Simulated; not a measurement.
Li4MgNb6O18:
```
CELL_PARAMETERS angstrom
      5.16597     0.00000     0.00000
     -2.58299     4.47386     0.00000
      0.00000     0.00000    13.88434
ATOMIC_POSITIONS crystal
  Li 0.66667 0.33333 0.55726
  Li 0.33333 0.66667 0.38807
  Li 0.33333 0.66667 0.88247
  Li 0.00000 0.00000 0.72213
  Mg 0.00000 0.00000 0.21252
  Nb 0.33333 0.66667 0.16419
  Nb 0.66667 0.33333 0.33814
  Nb 0.00000 0.00000 0.50361
  Nb 0.33333 0.66667 0.66876
  Nb 0.66667 0.33333 0.83615
  Nb 0.00000 0.00000 0.99391
  O  0.05896 0.74418 0.10626
  O  0.68522 0.94104 0.10626
  O  0.00728 0.36816 0.27272
  O  0.25582 0.31478 0.10626
  O  0.36088 0.99272 0.27272
  O  0.63184 0.63912 0.27272
  O  0.70498 0.04756 0.43687
  O  0.34258 0.29502 0.43687
  O  0.67599 0.71390 0.60242
  O  0.95244 0.65742 0.43687
  O  0.03791 0.32401 0.60242
  O  0.28610 0.96209 0.60242
  O  0.37441 0.38183 0.76769
  O  0.00742 0.62559 0.76769
  O  0.33404 0.03465 0.93042
  O  0.61817 0.99258 0.76769
  O  0.70061 0.66596 0.93042
  O  0.96535 0.29939 0.93042
```

Relaxed with r²SCAN. Special points in fractions of this cell's reciprocal vectors: Γ (0.000, 0.000, 0.000); M (0.500, 0.000, 0.000); K (0.333, 0.333, 0.000); A (0.000, 0.000, 0.500); L (0.500, 0.000, 0.500); H (0.333, 0.333, 0.500); H2 (0.333, 0.333, -0.500).

List the band energies nearest the valence-band maximum at these points for r²SCAN in a plane-wave PAW code.

In eV from the valence-band maximum; about four levels below and three above (degenerate sets whole), none deeper than 8.9 eV; points with the same levels are listed once.

```json
[
 {"k": "Γ", "below": "-0.18 -0.18 -0.13 -0.02 -0.02", "above": "3.74 3.74 4.04"},
 {"k": "M", "below": "-0.39 -0.33 -0.16 -0.08", "above": "3.76 4.01 4.06"},
 {"k": "K", "below": "-0.42 -0.27 -0.19 -0.07", "above": "3.83 3.84 3.89"},
 {"k": "A", "below": "-0.18 -0.18 -0.13 0.00 0.00", "above": "3.80 3.80 4.05"},
 {"k": "L", "below": "-0.33 -0.32 -0.18 -0.07", "above": "3.78 4.02 4.11"},
 {"k": "H", "below": "-0.37 -0.30 -0.21 -0.09", "above": "3.89 3.93 3.97"}
]
```

Space group P3. The start of the workflow was typed in or built on a structure type; neither database checked (COD, Materials Project) lists it. Whether it is the stable phase at ambient conditions was not checked. Symmetry was held in the r²SCAN relaxation; whether a distortion lowers the energy is not shown. No spin polarisation was allowed. Scalar-relativistic: spin–orbit coupling is off unless named, which matters more the heavier the elements.

Potentials: the later of the program's two PAW sets.
